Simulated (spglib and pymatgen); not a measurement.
## Y(SiPd)₂: a form to analyse

A powder of Y(SiPd)2 is tetragonal.

Simulated powder pattern, Cu Kα1, λ = 1.54056 Å (kinematic, ideal powder, no thermal factors, no anomalous dispersion; the 18 strongest lines at most, above 1 %, up to 2θ = 90°):

```
2θ (°)  I/Imax (%)
------  ----------
17.86           22
23.27          6.2
30.52          4.0
34.69           17
35.59          100
36.18           15
43.71           37
47.57          6.3
48.04           14
50.99          6.8
56.97          7.7
57.99           15
63.53           12
64.69           14
69.37          5.3
75.00           21
75.35          6.7
83.44          5.2
```

Problem. Assign Miller indices and find the cell.

Solution. Centring I, a = b = 4.1383 Å, c = 9.9233 Å, α = β = γ = 90.00°. Lines: 17.86° (002), 23.27° (101), 30.52° (110), 34.69° (103), 35.59° (112), 36.18° (004), 43.71° (200), 47.57° (202), 48.04° (114), 50.99° (105), 56.97° (213), 57.99° (204), 63.53° (220), 64.69° (116), 69.37° (215), 75.00° (312), 75.35° (224), 83.44° (314). The structure behind the pattern has space group I4/mmm (No. 139); the lines alone need not fix it.

Structure: Materials Project mp-4822, relaxed with DFT. (spglib and pymatgen; tolerance 0.01 Å.)
